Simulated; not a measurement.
Input file of a DFT run on RaTe with the program:

```yaml
crystal:
  lattice:
    - [2.2940116491, -6.694533262, 0.0]
    - [2.2940116491, 6.694533262, 0.0]
    - [0.0, 0.0, 5.558654001]
  atoms:
    - { symbol: Ra, position: [0.8811605494, 0.1188394506, 0.25] }
    - { symbol: Ra, position: [0.1188394506, 0.8811605494, 0.75] }
    - { symbol: Te, position: [0.6182018475, 0.3817981525, 0.25] }
    - { symbol: Te, position: [0.3817981525, 0.6182018475, 0.75] }
basis:
  ecutwfc: 600
  ecutrho_ratio: 5
kpoints:
  mp_grid: { grid: [6, 6, 4] }
hamiltonian:
  xc: pbe
scf:
  occupations: { method: gaussian, width: 0.05 }
output:
  forces: true
  stress: true
  eigenvalues: true
relax:
  f_tol: 0.01
  max_steps: 40
  cell: { stress_tol: 0.1, fix: [volume] }
```

Launched as:
```sh
dft run input.yaml --threads 2 --pin off --max-ram 3072MiB --backend cpu --events-out ev --progress --plain --runs-dir out
```

This is a trial structure: the heavier alkaline earths' oxides and chalcogenides take the rock-salt structure.

Q: What will the run give?

A: Energy lowered by 0.1 meV/atom, pressure 1.1 GPa, gap on the mesh 1.62 eV (PBE, scalar-relativistic).

The output:

```
Pseudopotentials: kind: paw
Pseudopotential: Ra, paw, valence charge 20, recommended cutoff 540 eV (normal), Ra.paw
Pseudopotential: Te, paw, valence charge 16, recommended cutoff 420 eV (normal), Te.paw
Crystal: 4 atoms, lattice volume = 170.732 Å³
Basis set: ecut = 600 eV, 5705 PW (Γ), exchange–correlation on 128×128×100 points (8 copies of the dense FFT grid, shifted against one another)
Bands: 44, of which v1, the nominal top of the filled ones, is band 36 counted from 1 (35 counted from 0)
Symmetry: 8 space group operations
Space group: Cmcm (ITA 63), of the structure as read, at distance tolerance 5.5e-5 Å
k-points: 39 of 144
Initial density: superposition of atomic densities (chi_scale 0.1, normalization cell, long waves kept (reshape's long-wave potential 0.00 eV rms))
Initial wavefunctions: pseudopotential atomic-orbital guess
Functional: x = pbe(κ = 0.804, μ = 0.21951), c = pbe(β = 0.06672)
```

SCF trace (energy estimate counted from the last row; the run made several SCF loops, for ionic steps, more bands or searches for a lower state, numbered loop.iteration):
```tsv
iteration	ΔE (eV)	density residual (eV)
1.1	-2.610	6.92e0
1.2	-0.248	7.45e-1
1.3	0.006	7.50e-2
1.4	3.4e-03	5.25e-3
1.5	9.4e-04	2.58e-4
1.6	5.6e-04	1.68e-5
1.7	5.1e-04	3.00e-6
1.8	5.0e-04	1.87e-7
1.9	5.0e-04	5.63e-9
2.1	-2.5e-04	1.29e-3
2.2	3.9e-05	5.59e-5
2.3	5.0e-05	4.38e-6
2.4	0.000	2.37e-7
2.5	0.000	1.98e-8
3.1	5.4e-05	2.10e-8
3.2	1.0e-06	8.28e-9
3.3	0.000	1.32e-9
3.4	0.000	6.78e-11
```

```
SCF converged after 4 iterations
Free energy (F): -44682.642658 eV
E sigma→0 (E₀):  -44682.642658 eV
Fermi energy:    9.358530 eV
--- Forces (eV/Å), atoms counted from 1 ---
  atom   1  Ra     0.00000000    -0.00434093     0.00000000
  atom   2  Ra     0.00000000     0.00434093     0.00000000
  atom   3  Te     0.00000000     0.00818899     0.00000000
  atom   4  Te     0.00000000    -0.00818899     0.00000000
--- Stress (GPa, compression-positive) ---
        1.099893       0.000000       0.000000
        0.000000       1.045291       0.000000
        0.000000       0.000000       1.191746
  P = ⅓ Tr σ = 1.1123 GPa (11.123 kbar)
--- Band table (eV; the first three rows and the last of 39) ---
  k-point 0: bands = ["-54.6718", "-54.6718", "-54.6710", "-54.6710", "-54.6702", "-54.6700", "-54.6627", "-54.6626", "-54.6593", "-54.6593", "-26.5074", "-26.5068", "-26.5042", "-26.5040", "-26.5005", "-26.4993", "-26.4992", "-26.4989", "-26.4964", "-26.4960", "-20.6660", "-20.6314", "-2.7687", "-2.6438", "-2.3226", "-2.3038", "-2.2751", "-2.2677", "-1.2318", "-0.8087", "7.1995", "7.6059", "8.2845", "8.3298", "8.4249", "8.4275", "10.2852", "10.5765", "10.6867", "10.9139", "12.1230", "12.6872", "13.0742", "13.3487"]
  k-point 1: bands = ["-54.6718", "-54.6718", "-54.6710", "-54.6710", "-54.6702", "-54.6700", "-54.6627", "-54.6626", "-54.6593", "-54.6593", "-26.5073", "-26.5069", "-26.5042", "-26.5041", "-26.5002", "-26.4993", "-26.4992", "-26.4991", "-26.4963", "-26.4960", "-20.6606", "-20.6362", "-2.8100", "-2.7349", "-2.5926", "-2.3353", "-2.3059", "-2.2722", "-0.7655", "-0.5223", "6.8716", "7.1142", "7.5873", "8.0168", "8.0345", "8.1993", "10.6642", "11.2429", "11.5303", "11.9010", "13.0267", "13.6237", "13.7625", "13.8135"]
  k-point 2: bands = ["-54.6718", "-54.6718", "-54.6710", "-54.6710", "-54.6701", "-54.6701", "-54.6626", "-54.6626", "-54.6593", "-54.6593", "-26.5070", "-26.5070", "-26.5042", "-26.5042", "-26.4997", "-26.4997", "-26.4992", "-26.4992", "-26.4961", "-26.4961", "-20.6480", "-20.6480", "-2.9071", "-2.9071", "-2.5044", "-2.5044", "-2.2793", "-2.2793", "-0.3251", "-0.3251", "6.4745", "6.4745", "7.7267", "7.7267", "7.7901", "7.7901", "11.7962", "11.7962", "12.1412", "12.1412", "13.3820", "13.3820", "14.3756", "14.3756"]
  k-point 38: bands = ["-54.6718", "-54.6718", "-54.6710", "-54.6710", "-54.6701", "-54.6701", "-54.6626", "-54.6626", "-54.6593", "-54.6593", "-26.5070", "-26.5070", "-26.5041", "-26.5041", "-26.4997", "-26.4997", "-26.4992", "-26.4992", "-26.4961", "-26.4961", "-20.6480", "-20.6480", "-3.1752", "-3.1752", "-2.2815", "-2.2815", "-2.2414", "-2.2414", "-0.1550", "-0.1550", "5.8327", "5.8327", "7.8081", "7.8081", "7.9112", "7.9112", "11.8365", "11.8365", "12.8543", "12.8543", "13.0188", "13.0188", "13.4448", "13.4448"]
--- Relaxed structure (2 steps of the walk, 2 accepted, 1 SCFs on fresh bases) ---
  F+E_penalty+E_count = -44682.64265815 eV   max|allowed force component| = 8.189e-3 eV/Å   (the final SCF, on the basis selected at the relaxed cell)
  cell:  # Å, volume = 170.7322 Å³
    - [2.29214, -6.68873, 0.00000]
    - [2.29214, 6.68873, 0.00000]
    - [0.00000, 0.00000, 5.56802]
  atoms:
    - { symbol: Ra, position: [0.88176, 0.11824, 0.25000] }
    - { symbol: Ra, position: [0.11824, 0.88176, 0.75000] }
    - { symbol: Te, position: [0.61818, 0.38182, 0.25000] }
    - { symbol: Te, position: [0.38182, 0.61818, 0.75000] }
```

It ran for 38 s on 2 threads of Intel(R) Xeon(R) 6975P-C (Granite Rapids) (shared host), peak memory 1.1 GiB.

Total energies depend on the potentials used, so only differences within one code and one set of settings carry meaning.

Semilocal functionals underestimate band gaps, commonly by a third or more. No spin–orbit coupling, a notable omission for heavy elements.
